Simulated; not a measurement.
TiGe2N4:
```yaml
crystal:
  lattice:
    - [3.04083, 0.00000, 0.00000]
    - [-1.52041, 2.63343, 0.00000]
    - [0.00000, 0.00000, 40.00000]
  atoms:
    - { symbol: N, position: [0.33333, 0.66667, 0.41204] }
    - { symbol: Ge, position: [0.66667, 0.33333, 0.42669] }
    - { symbol: N, position: [0.66667, 0.33333, 0.47302] }
    - { symbol: Ti, position: [0.00000, 0.00000, 0.50000] }
    - { symbol: N, position: [0.33333, 0.66667, 0.52698] }
    - { symbol: Ge, position: [0.33333, 0.66667, 0.57331] }
    - { symbol: N, position: [0.66667, 0.33333, 0.58796] }
```
Free-standing layer in the xy plane with vacuum along z and no interaction between images.

In-plane strain on the r²SCAN+D4-relaxed layer, atoms relaxed; plane-wave PAW r²SCAN+D4. Band edges on the k-mesh, from the upper vacuum level. Strained cells keep their symmetry and size, so buckling under compression is not allowed; words on stability below refer to the unstrained layer.

| strain x / y (%) | ΔE (meV/atom) | tension xx (N/m) | tension yy (N/m) | thickness (Å) | VBM (eV) | CBM (eV) |
|---|---|---|---|---|---|---|
| -4 / -4 | 72.0 | -27.32 | -27.32 | 7.21 | -6.41 | -5.54 |
| -2 / -2 | 17.3 | -12.59 | -12.59 | 7.12 | -6.38 | -5.36 |
| -1 / 0 | [?] | [?] | [?] | [?] | [?] | [?] |
| 0 / 0 | 0.0 | 0.00 | 0.00 | 7.04 | -6.38 | -5.25 |
| 1 / 0 | 1.6 | 4.36 | 1.26 | 7.02 | -6.36 | -5.25 |
| 2 / 2 | 15.8 | 10.59 | 10.59 | 6.96 | -6.40 | -5.21 |
| 4 / 4 | [?] | [?] | [?] | [?] | [?] | [?] |

**Question.** Fill in the missing entries.

**Answer.** 
- -1 / 0, ΔE (meV/atom): 1.6
- -1 / 0, tension xx (N/m): -4.63
- -1 / 0, tension yy (N/m): -1.31
- -1 / 0, thickness (Å): 7.06
- -1 / 0, VBM (eV): -6.35
- -1 / 0, CBM (eV): -5.28
- 4 / 4, ΔE (meV/atom): 60.3
- 4 / 4, tension xx (N/m): 19.32
- 4 / 4, tension yy (N/m): 19.32
- 4 / 4, thickness (Å): 6.89
- 4 / 4, VBM (eV): -6.44
- 4 / 4, CBM (eV): -5.22

Space group P-3m1 (MA2Z4 (octahedral core, outer Z over the far inner Z)-type). The layer was typed in or built on a layer type; whether it exists free-standing was not checked. The r²SCAN+D4 relaxation kept the symmetry of its start; its stability against distortions is not shown here. No spin polarisation was allowed. Scalar-relativistic: spin–orbit coupling is off unless named, which matters more the heavier the elements.

Potentials: the later of the program's two PAW sets.

Edges and masses are those of Kohn–Sham bands, whose gap is no quasiparticle gap.
